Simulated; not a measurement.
A starting guess for Ge:

```xyz
40
Lattice="10.6227 0.0000 0.0000 -5.3113 9.1995 0.0000 0.0000 0.0000 10.5450" Properties=species:S:1:pos:R:3 pbc="T T T"
Ge    -3.2202     7.9922     0.0000
Ge     2.0911     1.2073     0.0000
Ge     3.3287     1.9218     2.0105
Ge     5.3113     3.0665     1.2132
Ge     5.3113     3.0665     9.3318
Ge     5.3113     5.3559     8.5345
Ge     5.3113     6.7849     0.0000
Ge    -3.2701     5.6640     7.1782
Ge    -2.0412     3.5355     7.1782
Ge     7.2940     1.9218     8.5345
Ge     8.5316     1.2073     0.0000
Ge    -4.0608     7.0335     5.2725
Ge    -1.9827     7.2777     2.0105
Ge    -1.9827     7.2777     8.5345
Ge     0.0000     6.1330     1.2132
Ge     0.0000     6.1330     9.3318
Ge     0.0000     3.8436     2.0105
Ge     2.0412     3.5355     3.3668
Ge     3.2701     5.6640     7.1782
Ge     1.9827     7.2777     8.5345
Ge    -1.2505     2.1660     5.2725
Ge     0.0000     3.8436     8.5345
Ge     0.0000     2.4146     0.0000
Ge     2.0412     3.5355     7.1782
Ge     1.2505     2.1660     5.2725
Ge     3.3287     1.9218     8.5345
Ge     3.2202     7.9922     0.0000
Ge     1.9827     7.2777     2.0105
Ge    -3.2701     5.6640     3.3668
Ge     4.0608     7.0335     5.2725
Ge     3.2701     5.6640     3.3668
Ge     5.3113     5.3559     2.0105
Ge     4.0825     0.0000     3.3668
Ge     2.5011     0.0000     5.2725
Ge     4.0825     0.0000     7.1782
Ge     6.5402     0.0000     7.1782
Ge     6.5402     0.0000     3.3668
Ge     8.1216     0.0000     5.2725
Ge     7.2940     1.9218     2.0105
Ge    -2.0412     3.5355     3.3668
```

What pressure and largest force component does plane-wave PAW PBE find here?

2.6 GPa and 0.65 eV/Å.

Cell and atoms are relaxed under the start's symmetry. What changes?

The volume grows by 5.5 % and the energy changes by -21 meV/atom; space group P6/mmm. Structure at the end of this first relaxation, on a coarse k-mesh:
```xyz
40
Lattice="10.7305 0.0000 0.0000 -5.3653 9.2929 0.0000 0.0000 0.0000 10.8979" Properties=species:S:1:pos:R:3 pbc="T T T"
Ge    -3.2349     8.0629     0.0000
Ge     2.1304     1.2300     0.0000
Ge     3.3722     1.9469     2.0385
Ge     5.3653     3.0976     1.2234
Ge     5.3653     3.0976     9.6745
Ge     5.3653     5.3991     8.8595
Ge     5.3653     6.8330     0.0000
Ge    -3.3244     5.7580     7.4959
Ge    -2.0409     3.5349     7.4959
Ge     7.3584     1.9469     8.8595
Ge     8.6001     1.2300     0.0000
Ge    -4.0614     7.0345     5.4490
Ge    -1.9931     7.3460     2.0385
Ge    -1.9931     7.3460     8.8595
Ge     0.0000     6.1953     1.2234
Ge     0.0000     6.1953     9.6745
Ge     0.0000     3.8938     2.0385
Ge     2.0409     3.5349     3.4021
Ge     3.3244     5.7580     7.4959
Ge     1.9931     7.3460     8.8595
Ge    -1.3039     2.2584     5.4490
Ge     0.0000     3.8938     8.8595
Ge     0.0000     2.4599     0.0000
Ge     2.0409     3.5349     7.4959
Ge     1.3039     2.2584     5.4490
Ge     3.3722     1.9469     8.8595
Ge     3.2349     8.0629     0.0000
Ge     1.9931     7.3460     2.0385
Ge    -3.3244     5.7580     3.4021
Ge     4.0614     7.0345     5.4490
Ge     3.3244     5.7580     3.4021
Ge     5.3653     5.3991     2.0385
Ge     4.0818     0.0000     3.4021
Ge     2.6077     0.0000     5.4490
Ge     4.0818     0.0000     7.4959
Ge     6.6488     0.0000     7.4959
Ge     6.6488     0.0000     3.4021
Ge     8.1228     0.0000     5.4490
Ge     7.3584     1.9469     2.0385
Ge    -2.0409     3.5349     3.4021
```

The start of the workflow was typed in or built on a structure type; neither database checked (COD, Materials Project) lists it. It is not the phase usual at ambient conditions (space group No. 227). The cell was relaxed with PBE under the symmetry of its start; its stability against distortions is not shown here.

Potentials: the later of the program's two PAW sets.
